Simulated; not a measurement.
According to DFT-PBEsol with PAW potentials, Na in the hcp (Mg type) structure (P6_3/mmc) relaxes to a = 3.700 Å, c = 6.136 Å. Na has 12 nearest neighbours from 3.70 Å (anticuboctahedral).

Electronic character: metallic (no gap).

The first step of the workflow began from a Materials Project structure, measured or hypothetical; the Crystallography Open Database files this formula in space group No. 194, but the cells were not matched. It is not the phase usual at ambient conditions (space group No. 229). The PBEsol relaxation kept the symmetry of its start; whether a distortion lowers the energy is not shown. Axis ratios of metals converge slowly with the k-mesh, so a and c are less sure than the volume.

Potentials: the earlier of the program's two PAW sets. The files were generated under PBE; for other functionals the program regenerates the frozen cores, and for LDA and PBEsol the local potential too.
